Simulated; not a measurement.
# ThGa2: eigenvalues along the path

```
CELL_PARAMETERS angstrom
4.23493 0.00000 0.00000
-2.11746 3.66755 0.00000
0.00000 0.00000 4.28623
ATOMIC_POSITIONS crystal
Th 0.00000 0.00000 0.00000
Ga 0.33333 0.66667 0.50000
Ga 0.66667 0.33333 0.50000
```

Atoms are numbered in the order listed.

Structure from Materials Project entry mp-11419 (possibly hypothetical), not relaxed further.

Spin–orbit coupling is left out, though it moves levels of the heavy atoms by tenths of an eV or more.

Method: DFT, LDA, all-electron LAPW, scalar-relativistic.

The runs use a Γ-centred 11×11×10 k mesh, Fermi–Dirac smearing of 0.08 eV, basis error target 0.5 meV/atom, no spin polarisation.

Path points, in fractions of the reciprocal vectors: Γ (0.000, 0.000, 0.000), M (0.500, 0.000, 0.000), K (0.333, 0.333, 0.000), A (0.000, 0.000, 0.500), L (0.500, 0.000, 0.500), H (0.333, 0.333, 0.500). Levels in eV from the Fermi level; bands 26 to 50, counted from the lowest band of the run. The gap is zero.

```
# k(1/Å) point b26 b27 b28 b29 b30 b31 b32 b33 b34 b35 b36 b37 b38 b39 b40 b41 b42 b43 b44 b45 b46 b47 b48 b49 b50
0.000 Γ -17.82 -17.61 -17.61 -15.04 -14.98 -14.98 -14.93 -14.93 -14.77 -14.77 -14.67 -14.67 -14.60 -10.05 -1.52 -1.52 -1.29 -0.68 -0.48 1.17 1.17 1.66 1.66 2.31 2.87
0.107 - -17.82 -17.63 -17.61 -15.04 -14.99 -14.99 -14.93 -14.93 -14.76 -14.76 -14.67 -14.67 -14.60 -9.99 -1.97 -1.51 -1.25 -0.73 -0.06 1.11 1.17 1.63 1.67 2.31 2.61
0.214 - -17.81 -17.68 -17.62 -15.05 -15.02 -15.01 -14.93 -14.92 -14.73 -14.73 -14.66 -14.66 -14.60 -9.82 -2.71 -1.50 -1.13 -0.88 0.43 1.04 1.16 1.53 1.69 2.31 2.41
0.321 - -17.81 -17.77 -17.64 -15.07 -15.06 -15.01 -14.94 -14.91 -14.71 -14.69 -14.66 -14.66 -14.60 -9.54 -3.47 -1.49 -1.07 -1.02 0.41 1.18 1.35 1.37 1.72 2.28 2.32
0.428 - -17.86 -17.80 -17.65 -15.11 -15.09 -15.00 -14.95 -14.90 -14.69 -14.67 -14.65 -14.65 -14.59 -9.16 -4.21 -1.50 -1.26 -1.04 0.39 1.18 1.25 1.67 1.76 2.21 2.36
0.535 - -17.95 -17.79 -17.67 -15.14 -15.11 -14.99 -14.96 -14.88 -14.68 -14.68 -14.64 -14.61 -14.57 -8.71 -4.94 -1.53 -1.43 -1.25 0.61 0.98 1.35 1.82 1.87 2.16 2.44
0.642 - -18.03 -17.79 -17.69 -15.16 -15.14 -14.99 -14.96 -14.85 -14.70 -14.67 -14.64 -14.59 -14.55 -8.19 -5.65 -1.58 -1.55 -1.49 0.80 0.93 1.45 1.89 1.99 2.14 2.37
0.750 - -18.08 -17.78 -17.70 -15.18 -15.15 -14.98 -14.97 -14.82 -14.72 -14.67 -14.63 -14.57 -14.54 -7.62 -6.33 -1.65 -1.62 -1.61 0.68 1.19 1.53 1.96 2.05 2.13 2.27
0.857 M -18.10 -17.78 -17.70 -15.19 -15.15 -14.98 -14.97 -14.81 -14.73 -14.68 -14.63 -14.57 -14.54 -7.08 -6.91 -1.71 -1.65 -1.62 0.64 1.28 1.55 1.99 2.07 2.12 2.22
0.918 - -18.09 -17.78 -17.71 -15.19 -15.14 -14.98 -14.97 -14.81 -14.73 -14.67 -14.63 -14.57 -14.53 -7.07 -6.89 -2.08 -1.63 -1.29 0.60 1.27 1.54 1.99 2.07 2.12 2.21
0.980 - -18.08 -17.78 -17.72 -15.21 -15.13 -14.98 -14.96 -14.81 -14.74 -14.67 -14.63 -14.59 -14.51 -7.05 -6.83 -2.52 -1.59 -0.95 0.47 1.23 1.51 2.00 2.07 2.11 2.19
1.042 - -18.07 -17.78 -17.75 -15.22 -15.11 -14.99 -14.95 -14.81 -14.75 -14.67 -14.63 -14.60 -14.50 -7.00 -6.74 -2.98 -1.53 -0.63 0.27 1.17 1.47 2.00 2.07 2.10 2.17
1.104 - -18.05 -17.78 -17.78 -15.24 -15.09 -14.99 -14.94 -14.82 -14.76 -14.67 -14.62 -14.62 -14.49 -6.93 -6.63 -3.42 -1.44 -0.33 0.05 1.08 1.40 2.01 2.08 2.09 2.16
1.166 - -18.03 -17.82 -17.78 -15.25 -15.07 -15.00 -14.92 -14.82 -14.77 -14.66 -14.63 -14.62 -14.48 -6.85 -6.50 -3.84 -1.33 -0.20 -0.04 0.99 1.32 2.02 2.08 2.08 2.14
1.228 - -18.00 -17.86 -17.78 -15.26 -15.06 -15.01 -14.91 -14.82 -14.78 -14.66 -14.64 -14.62 -14.47 -6.74 -6.40 -4.20 -1.19 -0.43 0.25 0.89 1.21 2.03 2.08 2.09 2.12
1.289 - -17.97 -17.90 -17.78 -15.26 -15.05 -15.02 -14.90 -14.82 -14.80 -14.65 -14.64 -14.62 -14.46 -6.61 -6.37 -4.45 -1.03 -0.66 0.51 0.78 1.10 2.05 2.08 2.09 2.10
1.351 K -17.94 -17.94 -17.78 -15.27 -15.03 -15.03 -14.90 -14.81 -14.81 -14.65 -14.65 -14.62 -14.46 -6.46 -6.46 -4.54 -0.86 -0.86 0.69 0.69 1.03 2.07 2.07 2.08 2.09
1.475 - -17.99 -17.87 -17.78 -15.26 -15.05 -15.02 -14.91 -14.84 -14.77 -14.65 -14.64 -14.62 -14.47 -6.98 -6.10 -4.27 -1.17 -0.45 0.50 0.55 1.28 2.02 2.08 2.09 2.13
1.598 - -18.00 -17.80 -17.78 -15.24 -15.07 -15.01 -14.92 -14.86 -14.73 -14.65 -14.64 -14.62 -14.49 -7.65 -5.65 -3.69 -1.35 0.00 0.13 0.50 1.47 1.95 2.04 2.11 2.20
1.722 - -17.97 -17.79 -17.74 -15.20 -15.07 -15.01 -14.93 -14.88 -14.70 -14.65 -14.65 -14.63 -14.52 -8.30 -5.11 -3.02 -1.40 -0.25 0.47 0.52 1.44 1.88 1.96 2.13 2.31
1.846 - -17.90 -17.80 -17.69 -15.16 -15.06 -15.01 -14.94 -14.90 -14.68 -14.67 -14.66 -14.64 -14.56 -8.89 -4.46 -2.35 -1.32 -0.59 0.62 0.90 1.21 1.81 1.81 2.17 2.40
1.969 - -17.80 -17.80 -17.65 -15.10 -15.04 -15.01 -14.94 -14.91 -14.69 -14.67 -14.67 -14.65 -14.59 -9.37 -3.73 -1.82 -1.15 -0.87 0.71 0.95 1.24 1.55 1.75 2.24 2.33
2.093 - -17.81 -17.71 -17.63 -15.06 -15.02 -15.02 -14.93 -14.92 -14.73 -14.71 -14.66 -14.66 -14.60 -9.74 -2.92 -1.56 -1.08 -0.93 0.61 0.92 1.24 1.48 1.70 2.31 2.36
2.217 - -17.82 -17.63 -17.61 -15.04 -15.00 -14.99 -14.93 -14.93 -14.76 -14.75 -14.67 -14.67 -14.60 -9.97 -2.08 -1.52 -1.24 -0.75 0.03 1.08 1.17 1.62 1.67 2.31 2.57
2.340 Γ -17.82 -17.61 -17.61 -15.04 -14.98 -14.98 -14.93 -14.93 -14.77 -14.77 -14.67 -14.67 -14.60 -10.05 -1.52 -1.52 -1.29 -0.68 -0.48 1.17 1.17 1.66 1.66 2.31 2.87
2.432 - -17.84 -17.60 -17.60 -15.04 -14.98 -14.98 -14.93 -14.93 -14.77 -14.77 -14.67 -14.67 -14.60 -10.00 -1.52 -1.50 -1.50 -0.55 -0.46 1.14 1.14 1.65 1.65 2.31 2.77
2.523 - -17.89 -17.60 -17.60 -15.03 -14.98 -14.98 -14.93 -14.93 -14.78 -14.78 -14.66 -14.66 -14.60 -9.86 -1.99 -1.43 -1.43 -0.38 -0.31 1.03 1.03 1.61 1.61 2.32 2.56
2.615 - -17.96 -17.60 -17.60 -15.03 -14.98 -14.98 -14.93 -14.93 -14.79 -14.79 -14.65 -14.65 -14.60 -9.63 -2.57 -1.32 -1.32 -0.27 -0.02 0.86 0.86 1.54 1.54 2.32 2.36
2.707 - -18.04 -17.59 -17.59 -15.02 -14.98 -14.98 -14.93 -14.93 -14.79 -14.79 -14.65 -14.65 -14.60 -9.34 -3.17 -1.17 -1.17 -0.10 0.31 0.65 0.65 1.44 1.44 2.23 2.23
2.798 - -18.12 -17.58 -17.58 -15.01 -14.98 -14.98 -14.93 -14.93 -14.80 -14.80 -14.64 -14.64 -14.59 -9.03 -3.75 -1.00 -1.00 0.10 0.45 0.45 0.66 1.30 1.30 2.14 2.14
2.890 - -18.19 -17.58 -17.58 -15.01 -14.98 -14.98 -14.93 -14.93 -14.81 -14.81 -14.63 -14.63 -14.59 -8.72 -4.24 -0.82 -0.82 0.28 0.28 0.34 0.98 1.14 1.14 1.86 2.10
2.982 - -18.23 -17.57 -17.57 -15.01 -14.98 -14.98 -14.94 -14.94 -14.81 -14.81 -14.63 -14.63 -14.59 -8.49 -4.58 -0.68 -0.68 0.18 0.18 0.57 1.01 1.01 1.20 1.56 2.08
3.073 A -18.25 -17.57 -17.57 -15.01 -14.98 -14.98 -14.94 -14.94 -14.81 -14.81 -14.63 -14.63 -14.59 -8.40 -4.71 -0.63 -0.63 0.14 0.14 0.70 0.95 0.95 1.29 1.41 2.07
3.180 - -18.24 -17.59 -17.58 -15.01 -14.99 -14.99 -14.93 -14.93 -14.80 -14.79 -14.64 -14.63 -14.59 -8.39 -4.62 -1.17 -0.90 0.32 0.35 0.41 0.99 1.25 1.31 1.72 2.05
3.287 - -18.22 -17.64 -17.59 -15.04 -15.03 -14.99 -14.93 -14.92 -14.76 -14.76 -14.65 -14.63 -14.59 -8.37 -4.37 -2.05 -1.35 -0.09 0.46 0.84 1.10 1.39 1.56 2.00 2.07
3.394 - -18.20 -17.71 -17.61 -15.08 -15.06 -14.99 -14.92 -14.90 -14.72 -14.71 -14.67 -14.63 -14.59 -8.33 -3.99 -2.92 -1.78 -0.50 0.55 1.21 1.24 1.51 1.79 1.94 2.06
3.501 - -18.16 -17.80 -17.64 -15.11 -15.09 -14.99 -14.91 -14.89 -14.69 -14.68 -14.66 -14.63 -14.58 -8.27 -3.72 -3.51 -2.15 -0.81 0.64 1.38 1.47 1.64 1.87 1.95 2.06
3.609 - -18.13 -17.88 -17.66 -15.13 -15.12 -14.98 -14.91 -14.88 -14.71 -14.66 -14.63 -14.62 -14.57 -8.19 -4.40 -3.03 -2.45 -0.98 0.73 1.49 1.64 1.76 1.83 2.05 2.06
3.716 - -18.11 -17.94 -17.68 -15.15 -15.14 -14.98 -14.90 -14.88 -14.71 -14.65 -14.63 -14.59 -14.56 -8.10 -4.94 -2.69 -2.67 -0.92 0.79 1.55 1.74 1.80 1.84 2.06 2.11
3.823 - -18.09 -17.99 -17.69 -15.16 -15.15 -14.97 -14.90 -14.88 -14.71 -14.65 -14.63 -14.57 -14.55 -8.02 -5.29 -2.81 -2.53 -0.70 0.84 1.59 1.78 1.79 1.89 2.06 2.15
3.930 L -18.08 -18.00 -17.70 -15.16 -15.16 -14.97 -14.89 -14.89 -14.71 -14.65 -14.63 -14.57 -14.54 -7.99 -5.41 -2.85 -2.50 -0.57 0.85 1.60 1.77 1.81 1.91 2.05 2.16
3.992 - -18.08 -18.00 -17.70 -15.17 -15.14 -14.97 -14.91 -14.87 -14.71 -14.65 -14.63 -14.57 -14.53 -7.98 -5.47 -2.81 -2.47 -0.59 0.87 1.59 1.77 1.80 1.90 2.05 2.16
4.053 - -18.08 -18.00 -17.72 -15.19 -15.13 -14.98 -14.93 -14.85 -14.71 -14.65 -14.63 -14.59 -14.52 -7.94 -5.62 -2.71 -2.38 -0.64 0.91 1.56 1.78 1.79 1.88 2.04 2.15
4.115 - -18.08 -17.99 -17.74 -15.20 -15.11 -14.98 -14.94 -14.83 -14.72 -14.65 -14.63 -14.60 -14.50 -7.87 -5.83 -2.58 -2.23 -0.72 0.99 1.51 1.77 1.79 1.85 2.01 2.14
4.177 - -18.08 -17.97 -17.76 -15.21 -15.09 -14.99 -14.96 -14.81 -14.73 -14.65 -14.62 -14.61 -14.49 -7.77 -6.08 -2.45 -2.04 -0.82 1.09 1.44 1.75 1.80 1.81 1.99 2.13
4.239 - -18.07 -17.95 -17.79 -15.21 -15.07 -15.00 -14.97 -14.80 -14.73 -14.65 -14.62 -14.62 -14.48 -7.65 -6.35 -2.34 -1.81 -0.93 1.21 1.36 1.71 1.76 1.82 1.96 2.13
4.301 - -18.07 -17.93 -17.83 -15.22 -15.06 -15.01 -14.98 -14.78 -14.74 -14.64 -14.63 -14.62 -14.47 -7.49 -6.61 -2.26 -1.58 -1.04 1.27 1.34 1.67 1.72 1.83 1.93 2.12
4.363 - -18.07 -17.91 -17.86 -15.22 -15.05 -15.02 -14.98 -14.77 -14.75 -14.64 -14.63 -14.62 -14.46 -7.31 -6.86 -2.22 -1.37 -1.14 1.19 1.47 1.62 1.67 1.85 1.90 2.12
4.424 H -18.07 -17.89 -17.89 -15.22 -15.03 -15.03 -14.98 -14.76 -14.76 -14.64 -14.64 -14.62 -14.46 -7.10 -7.10 -2.21 -1.23 -1.23 1.16 1.57 1.57 1.64 1.88 1.88 2.12
4.548 - -18.07 -17.93 -17.83 -15.22 -15.05 -15.02 -14.98 -14.78 -14.74 -14.64 -14.63 -14.62 -14.47 -7.51 -6.59 -2.24 -1.36 -1.32 1.29 1.43 1.52 1.77 1.84 1.92 2.12
4.672 - -18.09 -17.93 -17.78 -15.21 -15.07 -15.01 -14.96 -14.80 -14.73 -14.64 -14.63 -14.62 -14.49 -7.82 -5.96 -2.27 -1.80 -1.38 1.27 1.43 1.48 1.83 1.86 1.96 2.11
4.795 - -18.11 -17.90 -17.72 -15.18 -15.07 -15.00 -14.95 -14.83 -14.72 -14.64 -14.64 -14.63 -14.53 -8.05 -5.21 -2.45 -2.24 -1.27 1.07 1.34 1.54 1.83 1.87 1.99 2.09
4.919 - -18.14 -17.83 -17.67 -15.15 -15.07 -15.00 -14.93 -14.86 -14.71 -14.67 -14.65 -14.63 -14.57 -8.20 -4.35 -3.13 -2.10 -1.04 0.88 1.24 1.47 1.81 1.86 1.97 2.06
5.043 - -18.18 -17.74 -17.63 -15.11 -15.05 -15.00 -14.93 -14.89 -14.70 -14.69 -14.68 -14.63 -14.59 -8.30 -3.76 -3.39 -1.84 -0.68 0.69 1.11 1.32 1.66 1.86 1.92 2.06
5.166 - -18.21 -17.66 -17.60 -15.06 -15.03 -15.00 -14.93 -14.91 -14.74 -14.74 -14.66 -14.63 -14.59 -8.36 -4.27 -2.35 -1.44 -0.23 0.52 0.88 1.14 1.46 1.64 1.98 2.06
5.290 - -18.24 -17.60 -17.58 -15.02 -15.00 -14.99 -14.93 -14.93 -14.79 -14.79 -14.64 -14.63 -14.59 -8.39 -4.59 -1.30 -0.96 0.29 0.35 0.47 1.00 1.30 1.33 1.80 2.04
5.413 A -18.25 -17.57 -17.57 -15.01 -14.98 -14.98 -14.94 -14.94 -14.81 -14.81 -14.63 -14.63 -14.59 -8.40 -4.71 -0.63 -0.63 0.14 0.14 0.70 0.95 0.95 1.29 1.41 2.07
```

A run of the calculation behind this (3 atoms in its input) needed 2.6 min of wall time on one thread (processor not recorded). The program was a development build.
